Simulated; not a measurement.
A starting guess for Te2Mo:

```
CELL_PARAMETERS angstrom
      0.00000     3.35363     3.35363
      3.35363     0.00000     3.35363
      3.35363     3.35363     0.00000
ATOMIC_POSITIONS crystal
  Mo 0.00000 0.00000 0.00000
  Te 0.25000 0.25000 0.25000
  Te 0.75000 0.75000 0.75000
```

Question: What pressure does PBE in a plane-wave PAW code find here?

Answer: -2.4 GPa.

Question: Cell and atoms are relaxed under the start's symmetry. What changes?

Answer: The volume shrinks by 2.7 % and the energy changes by -5 meV/atom; space group Fm-3m. Structure at the end of this first relaxation, on a coarse k-mesh:
```
CELL_PARAMETERS angstrom
      0.00000     3.32276     3.32276
      3.32276     0.00000     3.32276
      3.32276     3.32276     0.00000
ATOMIC_POSITIONS crystal
  Mo 0.00000 0.00000 0.00000
  Te 0.25000 0.25000 0.25000
  Te 0.75000 0.75000 0.75000
```

The cell is a constructed one: a structure type filled with these elements; neither database checked (COD, Materials Project) lists it. It is not the phase usual at ambient conditions (space group No. 194). Symmetry was held in the PBE relaxation; its stability against distortions is not shown here. The run is not spin-polarised. Scalar-relativistic: spin–orbit coupling is off unless named, which matters more the heavier the elements.

Potentials: the later of the program's two PAW sets.
